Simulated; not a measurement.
Given:

CeAs:
```yaml
crystal:
  lattice:
    - [0.00000, 2.93918, 2.93918]
    - [2.93918, 0.00000, 2.93918]
    - [2.93918, 2.93918, 0.00000]
  atoms:
    - { symbol: Ce, position: [0.00000, 0.00000, 0.00000], spin: 0.6 }
    - { symbol: As, position: [0.50000, 0.50000, 0.50000], spin: 0.0 }
```

This is the PBEsol-relaxed structure.

Q: All from the unnamed program at the PBEsol level (PAW), unless another level is named. Predict the electronic character.

A: metallic (no gap).

Q: Predict the formation energy from the elements (no fitted shifts).

A: -1.36 eV/atom.

Q: Give the density of states at the Fermi level.

A: 1.8 states/eV per atom (mean over ±0.08 eV).

Space group Fm-3m (rock salt). The workflow started from an entry of the Crystallography Open Database (COD). Its standing as an ambient phase is unchecked. The cell was relaxed with PBEsol under the symmetry of its start; whether a distortion lowers the energy is not shown. Magnetic state: ferromagnetic, chosen from 3 collinear starts compared on coarse meshes (ties went to the first, and starts can fall back to one state), not a proven ground state. Caveat: open 4f shells can settle in a state that is not the lowest. No Hubbard U is applied. The references are the lowest solids computed at this level, not always the standard phases. Spin–orbit coupling is left out wherever it is not named.

Potentials: the later of the program's two PAW sets.
